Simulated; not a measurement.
# CaScBO₄ and a variant

Base: a refined structure from the COD whose atoms were relaxed with PBE, the cell held.

Space group Pnma (No. 62); a = 10.2830, b = 3.3636, c = 9.4320 Å.

| site | Wyckoff | site symmetry | x | y | z |
| --- | --- | --- | --- | --- | --- |
| Ca | 4c | .m. | 0.5890 | 0.7500 | 0.8429 |
| Sc | 4c | .m. | 0.3914 | 0.2500 | 0.5727 |
| B | 4c | .m. | 0.3042 | 0.2500 | 0.8647 |
| O13 | 4c | .m. | 0.5025 | 0.7500 | 0.6159 |
| O17 | 4c | .m. | 0.2427 | 0.2500 | 0.7338 |
| O21 | 4c | .m. | 0.2675 | 0.7500 | 0.4897 |
| O25 | 4c | .m. | 0.4377 | 0.2500 | 0.8750 |

One atom of each set is listed.

All values are calculated (DFT, PBE, plane waves and PAW, scalar-relativistic, 420 eV cutoff, Γ-centred 2×6×3 k-points, Fermi–Dirac smearing 0.02 eV), not measured.

(1) Variant: atom 8 (Sc) replaced by Bi, ions relaxed, the cell held. What happens to the gradients (10²¹ V/m²)?

## Answers

(1) 

```tsv
site	atoms alike	V_zz base	η base	V_zz variant	η variant
Ca2	1	-2.41	0.17	-1.99	0.51
Ca3	1	-2.41	0.17	-3.42	0.20
Ca4	1	-2.41	0.17	3.45	0.74
Sc6	1	4.94	0.12	5.42	0.06
Sc7	1	4.94	0.12	3.66	0.10
Sc8	1	4.94	0.12	Bi 18.15	0.62
B9	1	2.60	0.09	2.62	0.09
B11	1	2.60	0.09	2.52	0.07
O13	1	-0.60	0.12	3.58	0.50
O14	1	-0.60	0.12	-1.36	0.75
O16	1	-0.60	0.12	-3.35	0.10
O20	1	5.24	0.89	-4.77	0.99
O24	1	-6.76	0.47	-5.95	0.66
O27	1	5.07	0.87	4.67	0.53
```

The largest change of V_zz along a kept axis among the elements kept is on O16, from -0.60 to -3.35. Where |V_zz| stays above 0.1 and the axes keep their order, η moves most on O14, from 0.12 to 0.75. On Sc7, Ca2, Ca3, O16 V_xx and V_yy change places (or their axes turn by over 50°), so the two values of η hide a larger change. On O20, Ca4, O13 the largest principal value lies along another axis in the second run, so the two V_zz can't be compared directly. The table leaves out 14 of the 28 sites, with |V_zz| up to 7.09; their tensors move by 1.94 at most along any direction. The statements above cover all sites. The number of symmetry-distinct sites goes from 7 to 28.

The Bi atoms stand 3.36 Å apart, so this is an ordered compound, not a dilute alloy. The relaxation keeps the symmetry of the start, which can hold atoms on axes and η at zero.

For the variant: The substituted crystal keeps its parent's cell, where the PBE pressure is 7 GPa, so with PBE the cell would grow if it were relaxed. Spin–orbit coupling is left out, which by the program's warning shifts gradients at and beside heavy atoms such as Bi by some per cent, and by up to a factor of two.

Of two timed runs behind this (inputs of 28 atoms), the shorter took 2.3 min of wall time and the longer 6.8 min, on 2 threads of Intel Xeon at 2.5 GHz (Skylake/Cascade Lake). Launch command: `dft run input.yaml --threads 2 --pin off --max-ram 5120MiB --backend cpu --events-out ev --progress --plain --runs-dir out`. The hosts were shared, and the program was a development build.
